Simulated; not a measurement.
Ti2AlC:
```cif
data_C2Al2Ti4
_chemical_formula_sum 'Ti4 Al2 C2'
_space_group_name_H-M_alt 'P63/mmc'
_space_group_IT_number 194
_space_group_name_Hall '-P 6c 2c'
_cell_length_a 3.05510
_cell_length_b 3.05510
_cell_length_c 13.71109
_cell_angle_alpha 90.000
_cell_angle_beta 90.000
_cell_angle_gamma 120.000
loop_
_atom_site_label
_atom_site_type_symbol
_atom_site_symmetry_multiplicity
_atom_site_Wyckoff_symbol
_atom_site_fract_x
_atom_site_fract_y
_atom_site_fract_z
_atom_site_occupancy
Ti1 Ti 4 f 0.33333 0.66667 0.08354 1
Al1 Al 2 d 0.66667 0.33333 0.25000 1
C1 C 2 a 0.00000 0.00000 0.00000 1
```

Relaxed with r²SCAN.

Task: Decompose the optical modes at the zone centre into irreducible representations, and say which are infrared and Raman allowed.

Result: Point group 6/mmm: Γ_opt = A1g + 2A2u + 2B1g + 2B2u + E1g + 2E1u + 2E2g + 2E2u. Infrared: A2u, E1u. Raman: A1g, E1g, E2g.

Task: Assign frequencies (DFPT, r²SCAN in a plane-wave PAW code).

Result: E2u 100, E2g 152, B2u 152, E1u 181, B1g 259, E2g 270, E1g 270, A2u 323, A1g 368, B1g 403, A2u 596, B2u 601, E1u 649, E2u 649 cm⁻¹.

Subscripts of B labels follow the axes of the standard setting.

Space group P6_3/mmc. The first step of the workflow began from a Materials Project structure, measured or hypothetical; the Crystallography Open Database copy checked does not list it. Whether it is the stable phase at ambient conditions was not checked. Symmetry was held in the r²SCAN relaxation; of distortions, only those at the zone centre were tested. The run is not spin-polarised. As this level gives no gap, phonon frequencies hold no LO–TO term and depend on the k-mesh and smearing (Fermi–Dirac, 0.1 eV here).

Potentials: the later of the program's two PAW sets.
